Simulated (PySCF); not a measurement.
GeO (SMILES [O]=[Ge]): properties at several levels of theory

| quantity | value | level | conditions |
|---|---|---|---|
| dipole moment | 3.65 D | CAM-B3LYP/def2-TZVPD, PySCF | [1] |
| dipole moment | 3.77 D | M06-2X/def2-TZVPD, PySCF | [1] |
| dipole moment | 3.16 D | PBE/def2-TZVPD, PySCF | [2] |
| dipole moment | 3.48 D | PBE0/def2-TZVPD, PySCF | [2] |
| dipole moment | 3.66 D | ωB97X/def2-TZVPD, PySCF | [2] |
| highest occupied level | -9.96 eV | CAM-B3LYP/def2-TZVPD, PySCF | [1] |
| highest occupied level | -9.80 eV | M06-2X/def2-TZVPD, PySCF | [1] |
| highest occupied level | -7.24 eV | PBE/def2-TZVPD, PySCF | [2] |
| highest occupied level | -8.55 eV | PBE0/def2-TZVPD, PySCF | [2] |
| highest occupied level | -10.91 eV | ωB97X/def2-TZVPD, PySCF | [2] |
| mean static polarisability | 31.3 bohr³ | CAM-B3LYP/def2-TZVPD, PySCF | [1] |
| mean static polarisability | 31.8 bohr³ | M06-2X/def2-TZVPD, PySCF | [1] |
| mean static polarisability | 32.9 bohr³ | PBE/def2-TZVPD, PySCF | [2] |
| mean static polarisability | 31.8 bohr³ | PBE0/def2-TZVPD, PySCF | [2] |
| mean static polarisability | 31.7 bohr³ | ωB97X/def2-TZVPD, PySCF | [2] |
| orbital gap | 8.83 eV | CAM-B3LYP/def2-TZVPD, PySCF | [1] |
| orbital gap | 8.56 eV | M06-2X/def2-TZVPD, PySCF | [1] |
| orbital gap | 4.31 eV | PBE/def2-TZVPD, PySCF | [2] |
| orbital gap | 6.42 eV | PBE0/def2-TZVPD, PySCF | [2] |
| orbital gap | 10.78 eV | ωB97X/def2-TZVPD, PySCF | [2] |

[1] gas phase, geometry r2SCAN-D4/def2-TZVPD. [2] gas phase, geometry B3LYP-D3(BJ)/def2-TZVPD.

Levels differ between rows, so values are not all on one footing.
